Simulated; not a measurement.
Task: Each is relaxed and computed with plane-wave PAW PBEsol. Which is the only metal?
A) BaTiO3, cubic perovskite
B) MgCu2SiS4, Pmn2_1 (Pearson symbol oP16)
C) TiSi, CsCl type
D) SiO2, P4_2/nmc (Si on 2a, O on 4d)

Result: C, TiSi, CsCl type. TiSi: metal; BaTiO3: gap 1.82 eV (indirect); MgCu2SiS4: gap 1.73 eV (direct); SiO2: gap 5.03 eV (indirect). Constructed cells (a structure type filled with these elements, in neither database checked): TiSi, CsCl type; SiO2, P4_2/nmc (Si on 2a, O on 4d). Not the usual ambient phase: BaTiO3, cubic perovskite; SiO2, P4_2/nmc (Si on 2a, O on 4d). Standing as an ambient phase not checked: MgCu2SiS4, Pmn2_1 (Pearson symbol oP16). Unstable at this level: TiSi, CsCl type. All cells were relaxed under the symmetry of their starts (and spin orders); stability against distortions was not tested throughout. Rows with no word on spin ran without spin polarisation. Scalar-relativistic: spin–orbit coupling is off unless named, which matters more the heavier the elements.

Potentials: the later of the program's two PAW sets.
